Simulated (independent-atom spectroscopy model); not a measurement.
# Nb₆InSe₈: electron backscattering and penetration

Material: Nb₆InSe₈, density 6.895 g/cm³ (from a DFT-relaxed cell). Monte Carlo simulation with 6000 electron tracks, free-atom Dirac elastic cross sections and the Joy-Luo stopping power; no straggling, secondaries or channelling.

Beam tilt 30° from the normal.

| beam (keV) | backscatter coefficient | mean exit energy / beam energy | depth holding 99 % of tracks (nm) | median deposition depth (nm) | radius holding 90 % of exits (nm) |
| --- | --- | --- | --- | --- | --- |
| 3 | 0.37 | 0.71 | 70 | 20 | 39 |
| 25 | 0.42 | 0.74 | 1900 | 550 | 1100 |
| 30 | 0.41 | 0.73 | 2600 | 750 | 1500 |

Run: 1.9 s of CPU time on 1 thread of Intel(R) Xeon(R) Processor @ 2.60GHz (shared host), peak memory 0.87 GiB.
